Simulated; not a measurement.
Starting cell, As (A7 type, space group R-3m):

```yaml
crystal:
  lattice:
    - [1.87288, 1.08131, 3.25124]
    - [-1.87288, 1.08131, 3.25124]
    - [0.00000, -2.16262, 3.25124]
  atoms:
    - { symbol: As, position: [0.23276, 0.23276, 0.23276] }
    - { symbol: As, position: [0.76724, 0.76724, 0.76724] }
```

Two-dimensional scan of atom 2 (As, nearest neighbour As at 2.518 Å; its periodic images, 3.7 Å or more away, move with it): u runs along (0.707, 0.707, 0.000), v along (0.000, 0.000, 1.000) (Cartesian). Cell and other atoms are fixed.

Method: PBEsol-D3(BJ) (plane waves to 420 eV, PAW, scalar-relativistic). k mesh 12×12×12 (Γ-centred), Fermi-Dirac smearing 0.05 eV. The energy includes the smearing's −TS. Points where atoms come too close for the PAW data are left out (x in tables, blank in figures). With partly filled bands, energies and forces of such displacements shift with the k mesh and the smearing. As was relaxed with its symmetry unable to fall. The PAW data are the program's earlier set. ΔE is measured from the undisplaced structure. Axes are in Å.

Problem. Estimate the ΔE (meV/cell) for all points of the grid u = -0.630, -0.420, -0.210, 0.000, 0.210, 0.420, 0.630 by v = -0.630, -0.420, -0.210, 0.000, 0.210, 0.420, 0.630.

Solution. ΔE (meV/cell), with u across and v down:

```
v \ u   -0.630  -0.420  -0.210  0.000  0.210  0.420  0.630
------  ------  ------  ------  -----  -----  -----  -----
-0.630     691     243      49      7     70    370   1147
-0.420     521     141      78    130     87    177    641
-0.210     710     200      81    106     68    146    527
0.000     1308     440      85      0     62    293    771
0.210     2480    1031     363    181    331    757   1425
0.420     4324    2033    1011    733    963   1589   2495
0.630        x    3294    1872   1509   1807   2625   3806
```

(A displaced cell: forces are minus the slopes of the energy, force constants its curvatures, and phonons follow from these.)
